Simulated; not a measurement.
TePb:
```cif
data_PbTe
_chemical_formula_sum 'Pb1 Te1'
_space_group_name_H-M_alt 'P 1'
_space_group_IT_number 1
_cell_length_a 4.64474
_cell_length_b 4.64474
_cell_length_c 4.64474
_cell_angle_alpha 60.000
_cell_angle_beta 60.000
_cell_angle_gamma 60.000
loop_
_space_group_symop_operation_xyz
  'x, y, z'
loop_
_atom_site_label
_atom_site_type_symbol
_atom_site_fract_x
_atom_site_fract_y
_atom_site_fract_z
_atom_site_occupancy
Pb1 Pb 0.00000 0.00000 0.00000 1
Te1 Te 0.50000 0.50000 0.50000 1
```

Relaxed with PBE. The unnamed program at the PBE level (PAW) gives a gap of 0.83 eV.

Problem. What gap does HSE06 give on the same cell (PAW)?

Solution. 1.23 eV, 0.40 eV more. The hybrid was solved on a coarser mesh and at special points; its gap is the smallest among all of these.

```json
[
 {"k": "Γ", "v1 PBE": "-1.16", "c1 PBE": "4.02", "v1 HSE06": "(withheld)", "c1 HSE06": "(withheld)"},
 {"k": "X", "v1 PBE": "-2.52", "c1 PBE": "3.51", "v1 HSE06": "(withheld)", "c1 HSE06": "(withheld)"},
 {"k": "L", "v1 PBE": "0.00", "c1 PBE": "0.83", "v1 HSE06": "0.00", "c1 HSE06": "1.23"},
 {"k": "W", "v1 PBE": "-0.28", "c1 PBE": "1.73", "v1 HSE06": "(withheld)", "c1 HSE06": "(withheld)"},
 {"k": "K", "v1 PBE": "-1.88", "c1 PBE": "3.53", "v1 HSE06": "(withheld)", "c1 HSE06": "(withheld)"}
]
```

Problem. Top valence (v1) and lowest conduction level (c1) in eV from each method's valence maximum (which need not be a listed point): supply the withheld HSE06 values.

Solution. 
- W, v1 HSE06: -0.38
- W, c1 HSE06: 2.17
- Γ, v1 HSE06: -1.37
- Γ, c1 HSE06: 4.69
- K, v1 HSE06: -2.10
- K, c1 HSE06: 4.10
- X, v1 HSE06: -2.87
- X, c1 HSE06: 3.93

Cost on shared cores: the PBE run (SCF on a 7×7×7 mesh, then bands and DOS) around 13 core-seconds (rough), the HSE06 run (SCF on 6×6×6, then a few points) roughly 2.4 core-minutes; the tasks are unlike.

Space group Fm-3m (rock salt). Symmetry was held in the PBE relaxation. The volume moved by -18 % from the start of the relaxation. Scalar-relativistic: spin–orbit coupling is off unless named, which matters more the heavier the elements.

Potentials: the later of the program's two PAW sets.
